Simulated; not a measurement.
CoH2Si2:
```xyz
10
Lattice="4.0037 0.0000 0.0000 0.0000 6.9477 0.0000 0.0000 0.0000 34.0000" Properties=species:S:1:pos:R:3 pbc="T T F"
H      2.0019     1.1594    18.9152
Si     2.0019     1.1583    17.4113
Co     0.0000     0.0000    17.0000
Si     0.0000     2.3156    16.5887
H      0.0000     2.3145    15.0848
H      0.0000     4.6332    18.9152
Si     0.0000     4.6321    17.4113
Co     2.0019     3.4738    17.0000
Si     2.0019     5.7894    16.5887
H      2.0019     5.7883    15.0848
```
The run is spin-polarised; directions of the spins, atom by atom: 0 0 ↑ 0 0 0 0 ↓ 0 0.
Free-standing layer in the xy plane with vacuum along z and no interaction between images.

Relaxed with r²SCAN+D4. Special points in fractions of this cell's reciprocal vectors: Γ (0.000, 0.000, 0.000); X (0.500, 0.000, 0.000); S (0.500, 0.500, 0.000); Y (0.000, 0.500, 0.000).

### Question
List the band energies nearest the Fermi level at these points for the unnamed program at the r²SCAN+D4 level (PAW).

### Answer
In eV from the Fermi level; about four levels below and three above (degenerate sets whole), none deeper than 8.9 eV; points with the same levels are listed once.

| k | below | above |
|---|---|---|
| Γ ↑ | -2.64 -2.28 -2.18 0.00 | 0.19 0.21 0.25 |
| X ↑ | -2.40 -2.36 -2.14 -1.72 | 0.06 0.93 1.14 |
| S ↑ | -2.66 -2.42 -2.23 -2.14 | 0.03 0.74 0.92 |
| Y ↑ | -2.39 -2.06 -1.94 -1.26 | 0.22 0.49 0.81 |

Space group P-3m1 (H-capped MSi2 (111) trilayer-type). The layer was typed in or built on a layer type; whether it exists free-standing was not checked. The r²SCAN+D4 relaxation kept the symmetry of its start, as lowered by the spin order; its stability against distortions is not shown here. The final state is antiferromagnetic, chosen from 3 collinear starts compared on coarse meshes (ties went to the first, and starts can fall back to one state), not a proven ground state. Other orbital occupations within this spin state were not tried. Point labels and valley counts follow the cell and symmetry of the run, lower than the named group.

Potentials: the later of the program's two PAW sets.
